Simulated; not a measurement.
A decomposition energy, worked out: Hf2NbF

Theory: DFT PBE, scalar-relativistic, plane waves, PAW. Settings: cutoff 420 eV, Γ-centred meshes spaced at most about 0.3 Å⁻¹, and about 0.25 Å⁻¹ or finer for metals (2π included), Gaussian smearing. No spin polarisation.

The zero of energy is the elements' standard structures at the same level (F₂ as a molecule); no fitted shifts are applied.

All energies are static (0 K, no zero-point motion). Spin–orbit coupling, which can matter for Hf, is left out. A magnetic state wasn't ruled out in cells without spin, among them Hf2NbF P3m1.

A trial structure of Hf2NbF (reached from: ScCuS2 type (P3m1); relaxed: space group P3m1 (No. 156), a = 3.049 Å, c = 10.894 Å) has a formation energy of -0.584 eV/atom. At its composition the lowest mixture among the elements and 6 reference phases computed alike (others may be missing) consists of these:

| phase | source | ΔE_f (eV/atom) |
| --- | --- | --- |
| Hf (solid) | element | -0.001 |
| Nb (solid) | element | 0.000 |
| HfF4 (C2/c) | Materials Project | -3.710 |

The lowest database cell of Hf (-0.001) lies slightly below the reference, hence the non-zero entry.

Q: Write the balanced decomposition and find its energy per atom, per formula unit and per mole of formula units.

A: Balancing Hf, Nb and F gives 4 Hf2NbF → 7 Hf + 4 Nb + HfF4. The left side holds 16 atoms, and the products take 7/16 (Hf), 4/16 (Nb) and 5/16 (HfF4) of them. The mixture therefore lies at 7/16 × (-0.001) + 4/16 × (0.000) + 5/16 × (-3.710) = -1.160 eV/atom. The reaction energy is -1.160 − (-0.584) = -0.576 eV/atom. Times 4 atoms that is -2.304 eV per Hf2NbF, and times 96.485 it is -222 kJ per mole of Hf2NbF. Decomposition is downhill, so the trial structure is unstable against this mixture.
